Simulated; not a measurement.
hypothetical LaNbN$_{3}$ (space group R3c)

```xyz
10
Lattice="2.9008 1.6748 4.6886 -2.9008 1.6748 4.6886 0.0000 -3.3496 4.6886" Properties=species:S:1:pos:R:3 pbc="T T T"
La     0.0000     0.0000     7.5568
La     0.0000     0.0000     0.5239
Nb     0.0000     0.0000    11.1099
Nb     0.0000     0.0000     4.0770
N      2.5220    -0.0197     7.7577
N     -1.2439     2.1940     7.7577
N     -1.2781    -2.1743     7.7577
N     -1.6227    -0.4995     5.4134
N      0.3788     1.6551     5.4134
N      1.2439    -1.1556     5.4134
```

Equation-of-state scan: isotropic scaling of the cell above, V₀ being its volume. The atoms relax within the cell's symmetry.

Level of theory: PBE (plane waves to 420 eV, PAW, scalar-relativistic). k mesh 10×10×10 (Γ-centred), Fermi-Dirac smearing 0.05 eV. The energy includes the smearing's −TS. With the shape held, the modulus is that of even scaling; a crystal free to change shape is softer. LaNbN3 is run without spin polarisation. LaNbN3 was placed on the given prototype; in this space group it isn't among the measured cells at hand, so it is a hypothetical phase, unless it forms under other conditions. LaNbN3 was relaxed with its symmetry unable to fall. ΔE is measured from the relaxed starting cell. The last digit holds for this mesh only.

```
V (Å³/atom)  ΔE (meV/atom)
-----------  -------------
11.480               268.5
12.027               138.3
12.574                56.0
13.120                12.7
13.667                 0.0
14.214                10.4
14.760                36.9
15.307                74.2
15.854               118.5
```

Question: What is the fitted pressure derivative B₀′?

Answer: 6.3.

Question: What bulk modulus at fixed cell shape B₀ follows from a third-order Birch-Murnaghan fit?

Answer: 158 GPa. Check by three points about V = 13.667 Å³/atom, step 1.093: d²E/dV² ≈ (56 − 2·0 + 37) meV / 1.093² = 0.0778 eV/Å⁶, and V·d²E/dV² × 160.2 = 170 GPa.

(Under strain, the slope of the energy per volume gives the stress and its curvature an elastic modulus.)
